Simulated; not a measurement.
# ScIn3 on a mismatched substrate

The calculation used DFT r2SCAN, scalar-relativistic, plane waves, PAW. Settings: 500 eV cutoff, 12×12×12 k-mesh, Gaussian smearing of 0.10 eV, no spin polarisation.

Reference structure (relaxed):

```
CELL_PARAMETERS angstrom
4.49257 0.00000 0.00000
0.00000 4.49257 0.00000
0.00000 0.00000 4.49257
ATOMIC_POSITIONS crystal
Sc 0.00000 0.00000 0.00000
In 0.00000 0.50000 0.50000
In 0.50000 0.00000 0.50000
In 0.50000 0.50000 0.00000
```

The a-b plane is strained alike in both directions, as on a substrate, while c and the atoms relax within the symmetry that the strain leaves. Stress is positive in compression; energies are free energies at the smearing used, per atom. In a metal the modulus and the response of c depend on the k mesh and the smearing, and in simple metals such as Al they can be off by tens of per cent.

```tsv
strain (%)	c (Å)	σ in plane (GPa)	ΔE (meV/atom)
-3.0	4.6004	4.00	16.39
-2.0	4.5553	2.65	7.03
-1.0	4.5195	1.24	1.58
+0.0	4.4926	-0.14	0.00
+1.0	4.4535	-1.23	1.90
+2.0	4.4187	-2.20	6.79
```

Q: Get the biaxial modulus twice, from the stresses and from the energies of the innermost pair.

A: From stress: M = −Δσ/Δε = (1.24 − (-1.23)) / 0.020 = 123 GPa. Two in-plane directions each store σε/2, so the energy density is Mε²: M = (mean ΔE)/(V ε²) = 1.74 meV / (22.669 Å³ × 0.010²) × 0.16022 GPa Å³/meV = 123 GPa. The two agree.

Q: How well does Mε², with M from the stresses, predict the outermost points?

A: 15.7 meV predicted against 16.4 computed at -3.0 %; 7.0 meV predicted against 6.8 computed at +2.0 %. The departures hold terms beyond second order and the noise of the energies.

Q: How does c respond, and up to what thickness can a film with 1 % or 2 % misfit stay coherent on a thick substrate?

A: c answers with ε_c = −0.74 ε. In an isotropic solid that ratio is 2ν/(1 − ν), so ν = r/(2 + r) = 0.27. A film of thickness h stores Mε²h per area, 12.3 mJ/m² per nm at 1 %. The Matthews–Blakeslee balance for pure edge misfit dislocations, h = b/(8πf(1 + ν)) × (ln(h/b) + 1), with b taken as the in-plane vector a = 4.49 Å, solved by iteration, gives 4.7 nm at f = 1 % and 1.6 nm at 2 %. This is an isotropic estimate in which the moduli cancel; the real Burgers vector, glide system, anisotropy and slow kinetics can shift it by a factor of a few, mostly upward.

Wall times with 4 atoms in the input, where recorded: r2SCAN single point, 26 s on one thread of Arm Neoverse V2; r2SCAN cell relaxation (5 runs), 4.1 to 8.9 min each on one thread of Intel Xeon at 2.5 GHz (Skylake/Cascade Lake). Launch command: `dft run input.yaml --threads 1 --pin off --max-ram 2560MiB --backend cpu --events-out ev --progress --plain --runs-dir out`. The times give a sense of scale, and aren't a controlled comparison. The hosts were shared, so the times are rough. The program was a development build.
